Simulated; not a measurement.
The elements of this relaxed trial crystal are hidden behind letters.

```
lattice vectors (Å)
   9.3512    0.0000    0.0000
   0.0000    3.5728    0.0000
   0.0000    0.0000    8.2429
fractional positions
X 0.1309 0.7500 0.9919
X 0.3691 0.2500 0.4919
X 0.9696 0.7500 0.3214
X 0.5304 0.2500 0.8214
X 0.8691 0.2500 0.0081
X 0.6309 0.7500 0.5081
X 0.0304 0.2500 0.6786
X 0.4696 0.7500 0.1786
Z 0.3253 0.2500 0.0244
Z 0.1747 0.7500 0.5244
Z 0.6747 0.7500 0.9756
Z 0.8253 0.2500 0.4756
```

All numbers below come from an electronic-structure code, DFT PBE, scalar-relativistic, plane waves, PAW. Plane waves to 420 eV, a 4×10×4 mesh through Γ for the 12-atom cell and 0.10 eV Gaussian smearing; no spin polarisation.

- Space group: Pnma (No. 62)
- Conventional cell: a = 9.351 Å, b = 3.573 Å, c = 8.243 Å
- Volume per atom: 22.95 Å³
- Density: 1.95 g/cm³
- Energy over the elements: −0.73 eV/atom
- Gap on the 4×10×4 mesh of the 12-atom cell: 0 eV (the bands overlap slightly)

Energies are uncorrected and count from the elements' standard states at the same level.

Task: X is an s-block element of period 3 and Z is a p-block element of period 3. Which elements are they?

Result: X = Mg, Z = S, so the formula is Mg2S. Density times volume gives a mean mass of 1.95 × 22.95/1.6605 = 27.0 u per atom, and this set has 26.9 u. Among the elements that the hints allow, noble gases aside, only these give it. Mg on its first site is surrounded by 2 S at 2.56 Å and 3 Mg at 3.03–3.11 Å; Mg on its second site has 3 S at 2.55–2.57 Å; S is surrounded by 5 Mg at 2.55–2.57 Å.

The zero gap may come from the functional, which often closes small gaps, or the cell may be a true semimetal. A structure relaxed within its symmetry needn't be a true minimum. Another cell of the same search, in P-3m1, lies 115 meV/atom lower, so this cell isn't the stable form at this level.

Run times: 4 of the runs behind this (inputs of 6 to 12 atoms; 1 unconverged or failed) lasted 30 s to 2.9 min of wall time each, on one thread of Intel Xeon 6975P-C (Granite Rapids). Launch command: `dft run input.yaml --threads 1 --pin off --max-ram 2560MiB --backend cpu --events-out ev --progress --plain --runs-dir out`. The hosts were shared with other jobs. The program was a development build.
